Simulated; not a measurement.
TiO2:
```cif
data_O8Ti4
_chemical_formula_sum 'Ti4 O8'
_space_group_name_H-M_alt 'Pbcn'
_space_group_IT_number 60
_space_group_name_Hall '-P 2n 2ab'
_cell_length_a 4.53823
_cell_length_b 5.49468
_cell_length_c 4.87967
_cell_angle_alpha 90.000
_cell_angle_beta 90.000
_cell_angle_gamma 90.000
loop_
_atom_site_label
_atom_site_type_symbol
_atom_site_symmetry_multiplicity
_atom_site_Wyckoff_symbol
_atom_site_fract_x
_atom_site_fract_y
_atom_site_fract_z
_atom_site_occupancy
Ti1 Ti 4 c 0.00000 0.17513 0.75000 1
O1 O 8 d 0.22841 0.11820 0.41877 1
```

Relaxed with PBEsol.

Q: Which orbitals make up the states near the band edges in plane-wave PAW PBEsol?

A: Top 1 eV of the valence band: O 2p 90 %, Ti 3d 8 %. Bottom 1 eV of the conduction band: Ti 3d 88 %, O 2p 9 %. Projections are on Löwdin-orthogonalised atomic valence shells; empty p or d shells of many metals are not among them.

Q: Tabulate the density of states.

A: States/eV per cell of 12 atoms, in 0.25 eV bins, energy from the valence-band maximum.

```csv
E (eV),total,O 2p,Ti 3d,O 2s
-5.30,0.00,0.00,0.00,0.00
-5.05,0.52,0.36,0.12,0.00
-4.80,7.43,5.21,1.77,0.03
-4.55,10.34,7.31,2.51,0.05
-4.30,16.28,11.68,3.96,0.06
-4.05,11.93,8.70,2.80,0.05
-3.80,10.20,7.33,2.57,0.04
-3.55,7.60,5.42,1.99,0.03
-3.30,7.81,5.90,1.62,0.08
-3.05,9.13,6.94,1.81,0.10
-2.80,6.59,5.13,1.16,0.09
-2.55,10.30,8.16,1.70,0.14
-2.30,9.21,7.48,1.37,0.11
-2.05,11.03,9.18,1.43,0.12
-1.80,9.93,8.48,1.10,0.10
-1.55,11.10,9.64,1.12,0.09
-1.30,10.38,9.09,1.02,0.07
-1.05,10.60,9.32,1.06,0.05
-0.80,9.40,8.39,0.84,0.04
-0.55,9.48,8.49,0.86,0.03
-0.30,11.56,10.65,0.77,0.03
-0.05,1.16,1.10,0.05,0.00
0.20,0.00,0.00,0.00,0.00
0.45,0.00,0.00,0.00,0.00
0.70,0.00,0.00,0.00,0.00
0.95,0.00,0.00,0.00,0.00
1.20,0.00,0.00,0.00,0.00
1.45,0.00,0.00,0.00,0.00
1.70,0.00,0.00,0.00,0.00
1.95,0.00,0.00,0.00,0.00
2.20,0.00,0.00,0.00,0.00
2.45,0.00,0.00,0.00,0.00
2.70,4.54,0.28,4.16,0.04
2.95,15.18,1.00,13.81,0.14
3.20,13.83,1.17,12.37,0.11
3.45,12.11,1.58,10.25,0.10
3.70,14.50,2.42,11.70,0.13
3.95,13.38,2.63,10.36,0.12
4.20,11.19,2.50,8.30,0.07
4.45,8.01,1.92,5.72,0.05
4.70,3.24,0.84,2.22,0.02
4.95,0.02,0.01,0.01,0.00
5.20,0.09,0.01,0.07,0.01
5.45,5.81,0.60,4.28,0.71
5.70,5.80,0.82,4.15,0.61
5.95,6.74,1.21,4.70,0.60
6.20,7.34,1.58,4.97,0.54
6.45,6.17,1.52,4.08,0.36
6.70,6.92,1.95,4.46,0.27
6.95,10.02,3.12,6.32,0.24
7.20,12.40,4.20,7.71,0.11
7.45,2.70,0.95,1.67,0.01
```

This is a known high-pressure phase of the composition, computed here at zero pressure and temperature. Symmetry was held in the PBEsol relaxation; whether a distortion lowers the energy is not shown. No spin polarisation was allowed.

Potentials: the earlier of the program's two PAW sets. The files were generated under PBE; for other functionals the program regenerates the frozen cores, and for LDA and PBEsol the local potential too.
